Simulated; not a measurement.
AlAs (zinc blende, F-43m) under volume change, HSE06 in a plane-wave PAW code, scaled uniformly.

```csv
V (Å³/atom),E − E(relaxed) (meV/atom),P (GPa),gap on the k-mesh (eV)
20.866,51.7,8.70,1.93
21.554,…,…,…
22.241,5.1,2.46,2.05
22.929,0.0,0.00,2.10
23.617,…,…,…
24.305,17.7,-3.92,2.18
24.993,37.9,-5.46,2.13
```

### Question
Some entries are withheld; supply them.

### Answer

- 23.617, E − E(relaxed) (meV/atom): 4.6
- 23.617, P (GPa): -2.11
- 23.617, gap on the k-mesh (eV): 2.14
- 21.554, E − E(relaxed) (meV/atom): 21.7
- 21.554, P (GPa): 5.34
- 21.554, gap on the k-mesh (eV): 1.99

### Question
What does a third-order Birch–Murnaghan fit give for V₀, B₀ and B′?

### Answer
V₀ = 22.93 Å³/atom, B₀ = 75.8 GPa, B′ = 4.2.

The HSE06 relaxation kept the symmetry of its start. Scalar-relativistic: spin–orbit coupling is off unless named, which matters more the heavier the elements.

Potentials: the earlier of the program's two PAW sets. The files were generated under PBE; for other functionals the program regenerates the frozen cores, and for LDA and PBEsol the local potential too.
